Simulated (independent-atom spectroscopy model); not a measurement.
Calculated with the Sherman equation for a thick sample under monochromatic light: primary fluorescence only, ideal detector. Only a fixed set of main lines is modelled (Kα, Kβ; from Sc Lℓ, Lη, Lα, Lβ1-4,6,15, Lγ1-3; from Gd Mα and Mβ, which are rough), and Siegbahn partners within 80 eV are merged at their weighted mean. Lines under 1 keV or 0.3 % are left out. Conditions: 17.479 keV photons, incidence 30°, take-off 60° from the surface.

**Question.** Every element of the compound shows at least one peak. Which elements are present, and in what ratio?

| energy (keV) | relative intensity |
| --- | --- |
| 2.905 | 1.8 |
| 2.984 | 7.6 |
| 3.112 | 0.67 |
| 3.151 | 3.3 |
| 3.223 | 1.9 |
| 3.286 | 63.8 |
| 3.335 | 5.0 |
| 3.348 | 0.91 |
| 3.487 | 27.1 |
| 3.520 | 0.36 |
| 3.559 | 14.1 |
| 3.606 | 2.2 |
| 3.608 | 0.50 |
| 3.714 | 8.0 |
| 3.768 | 100.0 |
| 3.922 | 2.5 |
| 4.029 | 55.9 |
| 4.101 | 40.7 |
| 4.160 | 2.1 |
| 4.173 | 0.83 |
| 4.302 | 13.9 |
| 4.572 | 6.4 |
| 4.829 | 6.6 |

**Answer.** In₅AgTe₈. Assignments: 2.905 In Lℓ, 2.984 Ag Lα1,2, 3.112 In Lη, 3.151 Ag Lβ1, 3.223 Ag Lβ3,4, 3.286 In Lα1,2, 3.335 Te Lℓ, 3.348 Ag Lβ2,15, 3.487 In Lβ1, 3.520 Ag Lγ1, 3.559 In Lβ3,4, 3.606 Te Lη, 3.608 In Lβ6, 3.714 In Lβ2,15, 3.768 Te Lα1,2, 3.922 In Lγ1, 4.029 Te Lβ1, 4.101 Te Lβ3,4, 4.160 In Lγ2,3, 4.173 Te Lβ6, 4.302 Te Lβ2,15, 4.572 Te Lγ1, 4.829 Te Lγ2,3. In a thick sample the intensity ratios also depend on absorption in the matrix, so the composition follows only by matching a full calculation.
